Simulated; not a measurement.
TePb2S:
```
CELL_PARAMETERS angstrom
      4.44734     0.00000     0.00000
      0.00000     4.44734     0.00000
      0.00000     0.00000     6.29037
ATOMIC_POSITIONS crystal
  Te 0.50000 0.50000 0.00000
  Pb 0.00000 0.00000 0.00000
  Pb 0.50000 0.50000 0.50000
  S  0.00000 0.00000 0.50000
```

Relaxed with r²SCAN.

Problem. Give charges and volumes of the independent atoms from Bader basins, DFT-r²SCAN with PAW potentials.

Solution. 

| atom | Bader charge (e) | Bader volume (Å³) |
|---|---|---|
| Te1 | -0.74 | 38.0 |
| Pb2 | +0.85 | 26.4 |
| Pb3 | +0.97 | 27.3 |
| S4 | -1.08 | 32.7 |

Space group P4/mmm. The first step of the workflow began from a Materials Project structure, measured or hypothetical; the Crystallography Open Database copy checked does not list it. With Te and S taken as one species the cell has the higher symmetry Fm-3m, so it may be an ordered model of a mixed-site phase. Whether it is the stable phase at ambient conditions was not checked. The r²SCAN relaxation kept the symmetry of its start. At this level the phase is dynamically unstable (imaginary phonons). Scalar-relativistic: spin–orbit coupling is off unless named, which matters more the heavier the elements.

Potentials: the later of the program's two PAW sets.
